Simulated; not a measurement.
CsCl-type AcP

The computed numbers are results of PBE with spin–orbit coupling (two-component spinors) in a plane-wave PAW code at 600 eV, Γ-centred 10×10×10 mesh, 0.05 eV Gaussian smearing. The datasets are the program's generated set soft_2.

```xyz
2
Lattice="3.7683 0.0000 0.0000 0.0000 3.7683 0.0000 0.0000 0.0000 3.7683" Properties=species:S:1:pos:R:3 pbc="T T T"
Ac    0.0000    0.0000    0.0000
P     1.8842    1.8842    1.8842
```

The start was a prototype's sites filled with these elements, not a measured cell.

Path: Γ–X–M–Γ–R–X | R–M, with Γ = (0.000, 0.000, 0.000), X = (0.000, 0.500, 0.000), M = (0.500, 0.500, 0.000), R = (0.500, 0.500, 0.500) in reciprocal vectors of the calculation's cell.

Q: Is it a metal or an insulator, and if it has a gap, where are the band edges on this path?

A: A semimetal or zero-gap crystal: the filled and empty bands only touch or barely overlap.

Bands as a text map, energy in eV from the Fermi level (dashes), each leg drawn with the same width:
```
  1.71 |     *                            *           *               
  1.50 |                                  *                           
  1.29 |                        *  *                   *         *    
  1.07 |    *         ***      * *       *                            
  0.86 |             *                                  *             
  0.64 |   *       **    *    *   * *   *                *        *   
  0.43 |*       ***       *          ***                  *           
  0.21 | **    *           ***     * * *                           * *
  0.00 |--***-*-----------***-*-----*-------------------------------**
 -0.21 |** * *          **     *  ** ***               *              
 -0.43 |  *****        *        **                    *            *  
 -0.64 |**    ***    **              ****               *             
 -0.86 |        *****              **  ***           *   **           
 -1.07 |  *         *             * *   *                *        *   
 -1.29 |             **    ***  **       **             *           **
 -1.50 |   *           ****   **            *       *                 
 -1.71 |                           *     ***                     * *  
 -1.93 |    *              ***            ** *         *          * **
 -2.14 |                  *                *                    *  *  
 -2.36 |                 *    *   *                *  *          **   
 -2.57 |     *                              *                         
 -2.79 |                *      ***            *     **         ***    
 -3.00 |      *                              *    * * *        **     
 -3.21 |               *                           *          **      
 -3.43 |       *      *                       **  **   *     **       
 -3.64 |                                       ****        ***        
 -3.86 |        *    *                                  *             
 -4.07 |         * **                                    *            
        Γ         X         M         Γ         R         XR         M
```

Formal charges Ac³⁺, P³⁻ balance and leave closed shells on every ion, yet the run finds no gap: the anions' valence bands overlap the cations' empty bands by 0.1 eV on the mesh. Semilocal functionals make gaps too small, by up to about 1 eV in such compounds, so the real crystal may have a narrow gap or be a semimetal.

Run time: the run behind this (2 atoms in its input, 2 SCF iterations) took 75 s of wall time on 4 threads (processor not recorded). The program was a development build.
